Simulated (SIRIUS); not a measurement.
Band structure of CdSe (P6_3mc, 4 atoms in the cell; from Materials Project mp-1070).

```xyz
4
Lattice="4.3461 0.0000 0.0000 -2.1730 3.7638 0.0000 0.0000 0.0000 7.0898" Properties=species:S:1:pos:R:3 pbc="T T T"
Cd     2.1730     1.2546     3.5446
Cd     0.0000     2.5092     7.0895
Se     2.1730     1.2546     6.2101
Se     0.0000     2.5092     2.6651
```

All values come from this method and carry its errors: PBE, FP-LAPW (LAPW with two local orbitals a valence shell; core below -3 Ha), all-electron full potential with ZORA scalar-relativistic valence and Dirac core (SIRIUS).

Settings: parameters.ngridk = 8 8 4; basis = LAPW with two local orbitals a valence shell, core below -3 Ha; unit_cell.atom_type_rmt = {Cd: 2.4, Se: 2.36} bohr; parameters.xc_functionals = [XC_GGA_X_PBE, XC_GGA_C_PBE]; parameters.aw_cutoff = 7; parameters.pw_cutoff = 16 1/bohr; parameters.smearing = gaussian; parameters.smearing_width = 0.000367493 Ha; parameters.electronic_structure_method = full_potential_lapwlo; parameters.lmax_apw = 8; parameters.lmax_rho = 8; parameters.lmax_pot = 8; parameters.auto_rmt = 0; parameters.num_fv_states = 41.

The structure comes from a collection of computed structures, made at another level of theory; the collection holds predicted forms beside known ones. Values depend on the basis (sphere radii, cutoffs, local orbitals), which need not be converged.

Points are given in units of this cell's reciprocal vectors. Levels in eV from the Fermi level, bands 31 to 38:
```json
[
 {"point": "Γ (0 0 0)", "31": "-0.86", "32": "-0.20", "33": "-0.15", "34": "-0.15", "35": "0.37", "36": "1.99", "37": "6.00", "38": "6.00"},
 {"point": "M (0.5 0 0)", "31": "-2.67", "32": "-1.89", "33": "-1.39", "34": "-0.86", "35": "2.97", "36": "3.19", "37": "4.71", "38": "5.92"},
 {"point": "K (0.333 0.333 0)", "31": "-3.03", "32": "-1.91", "33": "-1.91", "34": "-1.73", "35": "4.24", "36": "4.46", "37": "4.46", "38": "6.85"},
 {"point": "A (0 0 0.5)", "31": "-0.52", "32": "-0.52", "33": "-0.52", "34": "-0.52", "35": "2.13", "36": "2.13", "37": "5.75", "38": "5.75"},
 {"point": "L (0.5 0 0.5)", "31": "-1.43", "32": "-1.43", "33": "-1.41", "34": "-1.41", "35": "2.78", "36": "2.78", "37": "4.77", "38": "4.77"},
 {"point": "H (0.333 0.333 0.5)", "31": "-2.44", "32": "-2.44", "33": "-1.20", "34": "-1.20", "35": "3.57", "36": "3.57", "37": "5.74", "38": "5.74"}
]
```
